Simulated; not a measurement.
The energy that a pulse needs to warm a small volume, and the thermal time constant, scale with heat capacity per volume.

AlN serves as the reference. A cube of 50 nm edge is warmed by 100 K from 300 K, with the heat capacity held at its 300 K value. All rows have a gap.

Where the numbers come from: C_V, highest phonon, zero-point energy, vibrational entropy: LDA, harmonic phonons over the whole zone; volume per atom: LDA, relaxed cell.

Runs started from generated or typed cells of the structure named: MgO; sapphire; TiO2; AlN. No claim is made that these are known or stable phases: SiO2 (Ama2, oS24); ZrO2 (Pnma, oP12). Over 15 meV/atom above the lowest phase of their formula at hand: polar orthorhombic HfO2 (21 meV/atom, r²SCAN), ZrO2 (Pnma, oP12) (29 meV/atom, r²SCAN). Spin–orbit coupling is left out unless named.

Definitions used: share of the Dulong–Petit value = C_V/24.94; C per volume = C_V/(0.6022 V); energy = C per volume × edge³ × ΔT, with 1 nm³ = 10⁻²¹ cm³.

| crystal | C_V at 300 K (J/(K·mol of atoms)) | V (Å³/atom) | highest phonon (cm⁻¹) | zero-point energy (meV/atom) | vibrational entropy at 300 K (J/(K·mol of atoms)) | share of 3R (%) | C per volume (J/(K·cm³)) | energy (fJ) |
|---|---|---|---|---|---|---|---|---|
| SiO2 (Ama2, oS24) | 14.9 | 14.94 | 1242 | 104 | 14.8 | 60 | 1.656 | 21 |
| MgO (rock salt) | 18.3 | 8.99 | 715 | 75 | 13.4 | 73 | 3.380 | 42 |
| polar orthorhombic HfO2 (Pca2₁) | 18.8 | 10.73 | 792 | 69 | 18.6 | 75 | 2.909 | 36 |
| sapphire (α-Al2O3) | 15.8 | 8.32 | 898 | 93 | 10.3 | 63 | 3.154 | 39 |
| TiO2 (Pbca) | 18.4 | 10.36 | 877 | 73 | 16.2 | 74 | 1.622 | 20 |
| ZrO2 (Pnma, oP12) | 18.7 | 10.98 | 740 | 70 | 17.1 | 75 | 2.828 | 35 |
| AlN (wurtzite), reference | 15.0 | 10.21 | 916 | 98 | 10.2 | 60 | 2.440 | 31 |

Question: Check the column «C per volume (J/(K·cm³))» against the rules: one row is wrong, and what depends on it inherits the slip. Find and correct it.

Answer: The row of TiO2 shows 1.622. From its own inputs, heat capacity per volume: 18.4/(0.6022 × 10.36) = 2.949 J/(K·cm³). Carried on: energy: 2.949 × 50³ × 100 × 10⁻⁶ = 37 fJ. The other rows agree with the rules.

With the correction: Ranking by heat capacity per volume, lowest first: SiO2 (Ama2, oS24) (1.656 ± 0.089), AlN (2.440 ± 0.13), ZrO2 (Pnma, oP12) (2.828 ± 0.15) ≈ polar orthorhombic HfO2 (2.909 ± 0.16) ≈ TiO2 (2.949 ± 0.16) ≈ sapphire (3.154 ± 0.17) ≈ MgO (3.380 ± 0.18). The ± follows from allowances picked for this note (C_V 2 %, volume per atom 4 %, 3 % for the model), carried to first order and added in quadrature; ≈ joins neighbours closer than their two ± added in quadrature. 1 of the 6 others clearly beat the reference on this figure.

Constant-volume harmonic values; C_P is higher, by little in stiff crystals and by several percent in soft ones. Where several phases of a formula are at hand, those over 0.1 eV/atom above the lowest were not drawn (by r²SCAN where it compared them, else by the largest value; a layered or molecular lowest phase counts only with a dispersion term); other phases could lie lower still. The rows are a sample and no shortlist: familiar crystals first, some related and some not, whatever their agreement with measurement; tables with many equal figures were not kept. Limits of the draw: crystals with a gap; no unfamiliar magnets, and cubic perovskites only if shown or known to be stable. As a rule kept out of such tables: 4f compounds, open-shell compounds run without a Hubbard term, cells found unstable in the tests at hand, cells close to a higher symmetry, and runs set to a pressure or over 12 % in volume from the crystal's fullest run.
